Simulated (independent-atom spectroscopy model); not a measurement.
**RbYbF₃: ion backscattering**

Material: RbYbF₃, density 5.951 g/cm³ (from a DFT-relaxed cell). Simulated ion backscattering from a thin film (Rutherford cross sections with L'Ecuyer screening, mean atomic weights, no energy loss or resonances); ideal resolution, and atoms about as light as the ion give no peak.

Input settings:

```yaml
task: "rbs"
elements: ["Rb", "Yb", "F"]
counts: [1, 1, 3]
density: 5.951   # g/cm^3
ion: "He"
ion_energy: 2.0   # MeV
scattering_angle: 150   # deg
```

Conditions: 2 MeV ⁴He ions, scattering angle 150°.

```csv
energy (keV),assignment,relative intensity,kinematic factor,cross section (b/sr)
900,F,4.6,0.4498,0.111
1679,Rb,28.1,0.8395,2.02
1835,Yb,100.0,0.9173,7.18
```

Problem. How do the shares of the listed intensity compare with the atomic fractions?

Solution. Yb: 75.3 % of the intensity, 20.0 % of the atoms; Rb: 21.2 % of the intensity, 20.0 % of the atoms; F: 3.5 % of the intensity, 60.0 % of the atoms. The Rutherford cross section grows roughly as Z².
